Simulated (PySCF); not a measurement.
**Data sheet of C2H8GeOSi (SMILES C[Si@H]1O[CH2][GeH2]1)**

**Molecular properties.** Dipole moment: 1.02 D (PBE/def2-TZVP, PySCF) [1]. Dipole moment: 1.05 D (r2SCAN/def2-TZVP, PySCF) [1]. Highest occupied level: -6.22 eV (PBE/def2-TZVP, PySCF) [1]. Highest occupied level: -6.45 eV (r2SCAN/def2-TZVP, PySCF) [1]. Mean static polarisability: 88.1 bohr³ (PBE/def2-TZVP, PySCF) [1]. Mean static polarisability: 86.0 bohr³ (r2SCAN/def2-TZVP, PySCF) [1]. Orbital gap: 5.43 eV (PBE/def2-TZVP, PySCF) [1]. Orbital gap: 5.99 eV (r2SCAN/def2-TZVP, PySCF) [1].

[1] gas phase, geometry r2SCAN-D4/def2-SVP.

Levels differ between rows, so values are not all on one footing.
